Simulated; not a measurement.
**A decomposition energy, worked out: HfBi3O**

These are results of DFT PBE, scalar-relativistic, plane waves, PAW, not measurements. All cells share a 420 eV cutoff and Γ-centred k meshes spaced at most about 0.3 Å⁻¹ (about 0.25 or finer for metals, 2π included). No spin polarisation.

The zero of energy is the elements' standard structures at the same level (O₂ as a molecule); no fitted shifts are applied.

Temperature and zero-point effects are left out. These runs have no spin–orbit coupling, which can matter for Bi and Hf. A magnetic state wasn't ruled out in cells without spin, among them HfBi3O P6/mmm.

A trial structure of HfBi3O (reached from: random cell; relaxed: space group P6/mmm (No. 191), a = 6.627 Å, c = 3.861 Å) has a formation energy of -0.674 eV/atom. At its composition the lowest mixture among the elements and 11 reference phases computed alike (others may be missing) consists of these:

```json
{"phase": "Bi (solid)", "source": "element", "ΔE_f (eV/atom)": "-0.002"}
{"phase": "HfBi2 (Pnnm)", "source": "Materials Project", "ΔE_f (eV/atom)": "-0.127"}
{"phase": "HfO2 (P2_1/c)", "source": "Materials Project", "ΔE_f (eV/atom)": "-3.461"}
```

The lowest database cell of Bi (-0.002) lies slightly below the reference, hence the non-zero entry.

Problem. Write the balanced decomposition and find its energy per atom, per formula unit and per mole of formula units.

Solution. Balancing Hf, Bi and O gives 2 HfBi3O → 4 Bi + HfBi2 + HfO2. The left side holds 10 atoms, and the products take 4/10 (Bi), 3/10 (HfBi2) and 3/10 (HfO2) of them. The mixture therefore lies at 4/10 × (-0.002) + 3/10 × (-0.127) + 3/10 × (-3.461) = -1.077 eV/atom. The reaction energy is -1.077 − (-0.674) = -0.403 eV/atom. Times 5 atoms that is -2.015 eV per HfBi3O, and times 96.485 it is -194 kJ per mole of HfBi3O. Decomposition is downhill, so the trial structure is unstable against this mixture.
